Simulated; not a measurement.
Molecular dynamics on a 2×2×1 supercell (16 atoms) of NaScTe2 (ordering on rocksalt), relaxed with r2SCAN. Forces come from r2SCAN: Langevin thermostat and barostat (NPT), 2200 K, steps of 3 fs. Computed, non-magnetic; the trajectory is short and the cell small, so nothing here is a converged average. The structure comes from a prototype and may be hypothetical.

```yaml
crystal:
  lattice:
    - [8.6198620394, 0.0, 0.0]
    - [0.0, 8.6198620394, 0.0]
    - [0.0, 0.0, 5.8991668701]
  atoms:
    - { symbol: Na, position: [0.0, 0.0, 0.0] }
    - { symbol: Te, position: [0.0, 0.0, 0.5] }
    - { symbol: Sc, position: [0.25, 0.25, 0.5] }
    - { symbol: Te, position: [0.25, 0.25, 0.0] }
    - { symbol: Na, position: [0.0, 0.5, 0.0] }
    - { symbol: Te, position: [0.0, 0.5, 0.5] }
    - { symbol: Sc, position: [0.25, 0.75, 0.5] }
    - { symbol: Te, position: [0.25, 0.75, 0.0] }
    - { symbol: Na, position: [0.5, 0.0, 0.0] }
    - { symbol: Te, position: [0.5, 0.0, 0.5] }
    - { symbol: Sc, position: [0.75, 0.25, 0.5] }
    - { symbol: Te, position: [0.75, 0.25, 0.0] }
    - { symbol: Na, position: [0.5, 0.5, 0.0] }
    - { symbol: Te, position: [0.5, 0.5, 0.5] }
    - { symbol: Sc, position: [0.75, 0.75, 0.5] }
    - { symbol: Te, position: [0.75, 0.75, 0.0] }
kpoints:
  mp_grid: { grid: [2, 2, 2] }
hamiltonian:
  xc: r2scan
scf:
  occupations: { method: fermi_dirac, width: 0.19 }
md:
  ensemble: npt_langevin
  temperature: 2200
  timestep: 3.0
  n_steps: 30
  initial_velocities: maxwell_boltzmann
  seed: 7038
```

Command: `dft run input.yaml --threads 4 --pin off --max-ram 3686MiB --backend cpu --events-out ev --progress --plain --runs-dir out`. It ended after 7.6 min on 4 threads of Arm Neoverse V1, on a shared host; peak host memory 2.9 GiB.

```csv
step,t (fs),T (K),free energy F from step 0 (meV/atom),kinetic energy (meV/atom),pressure (GPa),volume (Å³/atom),largest force (eV/Å)
0,0,2062,0.0,266.6,1.29,27.40,0.00
1,3,2030,1.5,262.4,1.31,27.39,0.28
2,6,2026,6.1,261.9,1.43,27.39,0.61
3,9,1883,13.5,243.4,1.55,27.40,0.93
4,12,2076,22.9,268.4,1.91,27.40,1.24
5,15,2114,34.4,273.2,2.24,27.41,1.52
6,18,2046,48.2,264.5,2.58,27.43,1.81
7,21,2070,64.1,267.6,3.02,27.45,2.09
8,24,1811,80.5,234.1,3.35,27.46,2.32
9,27,1656,96.4,214.0,3.74,27.48,2.46
10,30,1619,112.8,209.3,4.15,27.51,2.57
11,33,1602,129.5,207.1,4.55,27.54,2.70
12,36,1613,144.4,208.5,4.94,27.57,2.79
13,39,1423,156.5,183.9,5.14,27.60,2.84
14,42,1298,165.5,167.8,5.27,27.65,2.84
15,45,1321,170.8,170.7,5.38,27.70,2.76
16,48,1425,172.7,184.2,5.41,27.77,2.67
```

The temperature starts at 2062 K, is lowest at step 14 (1298 K, 42 fs) and ends at 1425 K. The thermostat hasn't had time to restore it. The atoms start on their lattice sites with kinetic energy alone, so much of it first passes into potential energy. The job's limit cut the run after 16 of 30 steps.

Positions (Å) and forces (eV/Å) at step 16:
```
cell (Å): 8.659 0.000 0.000; 0.000 8.659 0.000; 0.000 0.000 5.926
Na   0.321  -0.020   0.282    -0.627   0.561  -0.620
Te  -0.035   0.067   3.065     0.913  -1.049   0.223
Sc   2.476   2.111   3.251    -0.895   0.274  -0.699
Te   2.562   2.028  -0.038    -1.182   0.550   0.866
Na  -0.217   4.275  -0.348     0.126   0.035   2.022
Te   0.135   4.340   3.026    -1.442  -1.246  -1.863
Sc   2.075   6.065   2.709    -0.542   2.401   0.133
Te   2.032   6.562   0.020     0.188  -1.335  -0.435
Na   4.159  -0.283  -0.023     0.379   0.247   0.393
Te   4.252   0.019   3.043     0.856  -0.526  -0.803
Sc   6.692   1.834   3.311    -0.626   0.751  -1.765
Te   6.599   1.840  -0.082     0.046   0.324   1.906
Na   4.679   3.940  -0.002    -0.156   0.781   0.129
Te   4.092   4.490   2.994     2.141  -1.222  -0.075
Sc   6.342   6.521   3.061     0.122   0.154  -0.709
Te   6.323   6.585  -0.252     0.701  -0.700   1.296
```
